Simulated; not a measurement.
Ta2N:
```xyz
9
Lattice="5.3142 0.0000 0.0000 -2.6571 4.6022 0.0000 0.0000 0.0000 4.9558" Properties=species:S:1:pos:R:3 pbc="T T T"
Ta     1.7726     3.0702     3.7309
Ta     0.8845     1.5320     1.2249
Ta     1.7690     0.0000     3.7309
Ta     3.5452     0.0000     1.2249
Ta    -0.8845     1.5320     3.7309
Ta    -1.7726     3.0702     1.2249
N      2.6571     1.5341     2.4779
N      0.0000     3.0682     2.4779
N      0.0000     0.0000     0.0000
```

This is the PBE-relaxed structure.

Question: All from PBE (plane waves, PAW), unless another level is named. Give the electronic character.

Answer: metallic (no gap).

Question: What about the density of states at the Fermi level?

Answer: 0.32 states/eV per atom (mean over ±0.08 eV).

Question: Next, the formation energy from the elements (no fitted shifts)?

Answer: -0.91 eV/atom.

Space group P-31m. The workflow started from a Materials Project entry (that database holds measured and hypothetical structures alike); the Crystallography Open Database copy checked does not list it. Its standing as an ambient phase is unchecked. Symmetry was held in the PBE relaxation; whether a distortion lowers the energy is not shown. No spin polarisation was allowed. With an odd number of electrons in the cell and no spin polarisation, the count alone makes it a metal. The references are the lowest solids computed at this level, not always the standard phases (solids in place of the gases). Scalar-relativistic: spin–orbit coupling is off unless named, which matters more the heavier the elements.

Potentials: the earlier of the program's two PAW sets.
